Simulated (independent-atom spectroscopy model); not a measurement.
Simulated ion backscattering from a thin film (Rutherford cross sections with L'Ecuyer screening, mean atomic weights, no energy loss or resonances); ideal resolution, and atoms about as light as the ion give no peak. Conditions: 2.3 MeV ⁴He ions, scattering angle 165°.

Task: Which composition gives this spectrum?

| energy (keV) | relative intensity |
| --- | --- |
| 1941 | 100.0 |
| 1968 | 38.4 |

In this model the signal per atom, relative to the largest, is 0.868 for the peak at 1941, 1.00 for the peak at 1968.

A. NbRu
B. Nb₂Ru
C. NbRu₃
D. Nb₃Ru

Result: D. Assignments: 1941 Nb, 1968 Ru. Intensity over signal per atom gives Nb 100.0/0.868 ≈ 120, Ru 38.4/1.00 ≈ 38, in the ratio 3 : 1.
